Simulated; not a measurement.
Starting cell, MgS (rock salt):

```
CELL_PARAMETERS angstrom
      0.00000     2.61486     2.61486
      2.61486     0.00000     2.61486
      2.61486     2.61486     0.00000
ATOMIC_POSITIONS crystal
  Mg 0.50000 0.50000 0.50000
  S  0.00000 0.00000 0.00000
```

The atoms are displaced by Q × the pattern below (from a DFPT mode at Γ, largest move 1; Q in Å), at fixed cell. It is one choice among 3 degenerate patterns.

| atom | x | y | z |
|---|---|---|---|
| Mg1 | 0.000 | 0.000 | 1.000 |
| S2 | 0.000 | 0.000 | -0.758 |

These are PBE (plane waves to 420 eV, PAW, scalar-relativistic) values and carry that method's errors. k mesh 11×11×11 (Γ-centred), Fermi-Dirac smearing 0.05 eV. Energies are smeared free energies. MgS was relaxed with its symmetry unable to fall. The relaxation of MgS began in P3_121 and ended in this group. ΔE is measured from the undisplaced structure.

```
Q (Å)    ΔE (meV/cell)
-------  -------------
-0.2800       withheld
-0.2333            336
-0.1867            186
-0.1400             92
-0.0933             37
-0.0467              9
0.0000               0
0.0467               9
0.0933              37
0.1400              92
0.1867             186
0.2333             336
0.2800        withheld
```

Q: Fit an even polynomial form (powers 2, 4) to the given rows and predict ΔE at Q = 0.2800.

A: Least squares on the 11 given rows: ΔE = (3861)·Q² + (42450)·Q⁴, in meV/cell with Q in Å; root-mean-square residual 0.2 meV/cell. At 0.2800 the fit gives 564 meV/cell; the calculation gives 566 meV/cell, so the extrapolation is off by -2 (-0.4 %). The quadratic term alone would give 303 meV/cell.

(For displaced atoms, the force is minus the slope of the energy, and its curvature is a force constant, which sets phonon frequencies.)
